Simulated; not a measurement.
YN (rock salt, Fm-3m) at seven volumes, PBEsol in a plane-wave PAW code, scaled uniformly. One row is withheld.

| V (Å³/atom) | P (GPa) |
|---|---|
| 13.027 | 19.77 |
| 13.456 | 12.13 |
| 13.886 | 5.61 |
| 14.315 | 0.03 |
| 14.744 | -4.73 |
| 15.174 | -8.81 |
| 15.603 | ? |

Question: Fit the shown pressures and predict the withheld one.

Answer: P = (3/2)B₀(x^(7/2) − x^(5/2))[1 + (3/4)(B′ − 4)(x − 1)] with x = (V₀/V)^(2/3). Least squares on the six rows gives V₀ = 14.318 Å³/atom, B₀ = 171 GPa, B′ = 4.21. At V = 15.603, x = 0.9443 and P = -12.27 GPa. The run itself gave -12.29 GPa.

Symmetry was held in the PBEsol relaxation. No spin polarisation was allowed.

Potentials: the later of the program's two PAW sets.
